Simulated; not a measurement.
Sr₃Ca: distorted cells

All numbers below come from DFT PBEsol, scalar-relativistic, plane waves, PAW.

Plane waves to 420 eV, a k mesh through Γ of 6×6×6 on the computed 4-atom cell and Gaussian smearing (0.10 eV); no spin polarisation.

Reference cell:

```yaml
crystal:
  lattice:
    - [5.98875, 0.00000, 0.00000]
    - [0.00000, 5.98875, 0.00000]
    - [0.00000, 0.00000, 5.98875]
  atoms:
    - { symbol: Sr, position: [0.00000, 0.50000, 0.50000] }
    - { symbol: Sr, position: [0.50000, 0.00000, 0.50000] }
    - { symbol: Sr, position: [0.50000, 0.50000, 0.00000] }
    - { symbol: Ca, position: [0.00000, 0.00000, 0.00000] }
```

Each variant moves atoms of this cell by the vectors given, if any (Å), and then applies a symmetric strain (tensor components, Cartesian axes). The reference cell isn't relaxed at this level. Energies are per atom at zero smearing, counted from the lowest variant. Pressure is positive in compression.

1. strain (xx yy zz yz xz xy, %) 4.84 4.84 4.84 -2.00 -2.00 -2.00
2. strain (xx yy zz yz xz xy, %) 2.63 5.63 5.63 0.00 0.00 0.00; moves: Sr1 (-0.029, 0.000, 0.000); Sr2 (0.131, 0.000, 0.000); Sr3 (0.131, 0.000, 0.000); Ca4 (-0.234, 0.000, 0.000)
3. strain (xx yy zz yz xz xy, %) 2.50 2.65 2.94 0.05 0.47 0.50; moves: Sr1 (-0.003, -0.201, -0.030); Sr2 (0.103, 0.063, 0.050); Sr3 (-0.114, 0.046, -0.071); Ca4 (0.015, 0.092, 0.051)
4. no strain; moves: Sr1 (-0.074, 0.133, -0.343)
5. no strain; moves: Sr2 (0.018, 0.220, -0.042)
6. strain (xx yy zz yz xz xy, %) -0.09 -0.09 2.91 0.00 0.00 0.00; moves: Sr1 (0.000, 0.000, 0.099); Sr2 (0.000, 0.000, 0.099); Sr3 (0.000, 0.000, -0.085); Ca4 (0.000, 0.000, -0.114)
7. strain (xx yy zz yz xz xy, %) 2.99 2.99 2.99 6.00 -6.00 -6.00; moves: Sr1 (0.023, 0.024, 0.007); Sr2 (-0.007, -0.023, 0.024); Sr3 (-0.024, 0.007, -0.023); Ca4 (0.007, -0.007, -0.007)
8. no strain; moves: Sr1 (0.000, 0.000, 0.375)
9. no strain; moves: Sr3 (-0.059, -0.212, -0.304)
10. strain (xx yy zz yz xz xy, %) 3.46 3.46 -2.54 0.00 0.00 0.00; moves: Sr1 (0.000, 0.000, -0.085); Sr2 (0.000, 0.000, 0.085)
11. strain (xx yy zz yz xz xy, %) 4.55 -0.76 5.92 0.00 0.00 0.00; moves: Sr1 (0.000, 0.000, 0.059); Sr2 (0.000, 0.000, 0.053); Sr3 (0.000, 0.000, -0.086); Ca4 (0.000, 0.000, -0.025)
12. strain (xx yy zz yz xz xy, %) 7.65 7.65 -1.35 0.00 0.00 0.00; moves: Sr1 (0.000, 0.000, 0.116); Sr2 (0.000, 0.000, 0.116); Sr3 (0.000, 0.000, -0.250); Ca4 (0.000, 0.000, 0.018)

Task: Order the variants by energy, lowest first.

Result: 5 (0.0 meV/atom), 10 (10.4 meV/atom), 6 (11.6 meV/atom), 8 (15.6 meV/atom), 4 (16.0 meV/atom), 9 (20.0 meV/atom), 11 (42.3 meV/atom), 3 (46.6 meV/atom), 1 (76.4 meV/atom), 2 (83.9 meV/atom), 7 (87.6 meV/atom), 12 (91.9 meV/atom). Neighbours within 1 meV/atom are level.

Task: Order them by pressure, highest first.

Result: 9 (-0.89 GPa), 4 (-0.90 GPa), 8 (-0.90 GPa), 5 (-0.99 GPa), 6 (-1.19 GPa), 7 (-1.41 GPa), 10 (-1.43 GPa), 3 (-1.61 GPa), 11 (-1.80 GPa), 2 (-1.92 GPa), 12 (-1.94 GPa), 1 (-2.10 GPa).

Time and hardware: 12 timed runs behind this (PBEsol single point; inputs of 4 atoms) took 15 s to 1.7 min of wall time each (median 38 s), on one thread (processor not recorded). The program was a development build.
